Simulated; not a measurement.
# AcP in the CsCl-type structure

Method: PBE, scalar-relativistic; no spin polarisation; PAW, 600 eV, Γ-centred 10×10×10 mesh, 0.05 eV Gaussian smearing; PAW files: the program's generated set soft_2.

```
Ac P
1.0
     3.76914    0.00000    0.00000
     0.00000    3.76914    0.00000
     0.00000    0.00000    3.76914
Ac P
1 1
Direct
  0.00000 0.00000 0.00000
  0.50000 0.50000 0.50000
```

This is a trial structure made by placing the elements on a prototype's sites, so it needn't be the stable form.

Cell and atoms are those of this level's equilibrium.

The cell has space group Pm-3m (read at 0.01 Å). In it the stress is 0.00, 0.00, 0.00, 0.00, 0.00, 0.00 GPa and the largest force component 0.000 eV/Å. Each change below starts from this cell, without further relaxation. Stress is in GPa, positive in compression, in the order xx, yy, zz, yz, xz, xy; energies are counted from the cell above and are free energies with the smearing's entropy, which match forces and stress in a metal.

Q: What happens when atom 1 (Ac) is moved by 0.08 Å along x?

A: The energy changes by 1.5 meV per cell, and the force on it along the shift is -0.0490 eV/Å (−F/u = 0.61 eV/Å²). Stress: -0.06, 0.20, 0.20, 0.00, 0.00, 0.00.
```tsv
atom	Fx (eV/Å)	Fy	Fz
Ac1	-0.049	0.000	0.000
P2	0.049	0.000	0.000
```
In a harmonic crystal the energy would rise by −½F·u = ½ × 0.61 × 0.08² eV = 2.0 meV, close to the run's value; the rest is anharmonic or numerical.

Q: What stress follows from an engineering strain of -2 % in yz, atoms carried along?

A: 0.09, 0.01, 0.01, -0.10, 0.00, 0.00 GPa; the energy changes by -0.4 meV per cell.
The stress changes with the wrong sign for a stable crystal (a clamped-atom constant of about -5.2 GPa), so the cell is unstable against this strain on this mesh; in a metal a finer mesh can change the sign.

Q: What stress follows from an engineering strain of -2 % in xx, atoms carried along?

A: 3.02, 0.59, 0.59, 0.00, 0.00, 0.00 GPa; the energy changes by 9.8 meV per cell.
The change of the stress over the strain gives a clamped-atom stiffness of about 151 GPa for this component, a secant value that lies under the elastic constant in tension and over it in compression, by several per cent for each per cent of strain.
In a harmonic crystal the energy would rise by V(½Cε² − σ₀ε), with σ₀ the stress of the unstrained cell, = 10.1 meV, close to the run's value; the rest has the sign of the anharmonic part, which a secant stiffness overstates.

Q: All atoms and the cell are disturbed at random:
```xyz
2
Lattice="3.8116 -0.0157 -0.0354 -0.0157 3.7715 -0.0499 -0.0354 -0.0499 3.6489" Properties=species:S:1:pos:R:3 pbc="T T T"
Ac   -0.0105    0.0201   -0.0129
P     1.8907    1.8328    1.7947
```
Give the energy change, the stress and the forces.

A: 24.4 meV per cell; stress -0.56, 0.83, 4.35, -0.21, -0.05, 0.11 GPa.
```
atom  Fx (eV/Å)      Fy      Fz
 Ac1      0.031  -0.037  -0.005
  P2     -0.031   0.037   0.005
```

Q: All atoms and the cell are disturbed at random:
```
CELL_PARAMETERS angstrom
3.77865 -0.02384 0.00884
-0.02384 3.77456 0.00110
0.00884 0.00110 3.78448
ATOMIC_POSITIONS crystal
Ac 0.97215 0.00010 0.04153
P 0.52785 0.49990 0.45847
```
Give the energy change, the stress and the forces.

A: 78.4 meV per cell; stress 1.78, 3.12, 1.15, -0.07, -1.57, 0.05 GPa. The gap on the mesh goes from zero (metallic) to 0.02 eV (close to the smearing width).
| atom | Fx (eV/Å) | Fy | Fz |
| --- | --- | --- | --- |
| Ac1 | 0.354 | 0.033 | -0.501 |
| P2 | -0.354 | -0.033 | 0.501 |

1 move too small to change the energy by 0.15 meV is left out.

No spin–orbit coupling, a notable omission for heavy elements.

Timing: 6 timed runs behind this (PBE single point; inputs of 2 atoms) took 7.3 to 42 s of wall time each (median 13 s), on 2 threads (processor not recorded). Launch command: `dft run input.yaml --threads 2 --pin off --max-ram 3072MiB --backend cpu --events-out ev --progress --plain --runs-dir out`. The program was a development build.
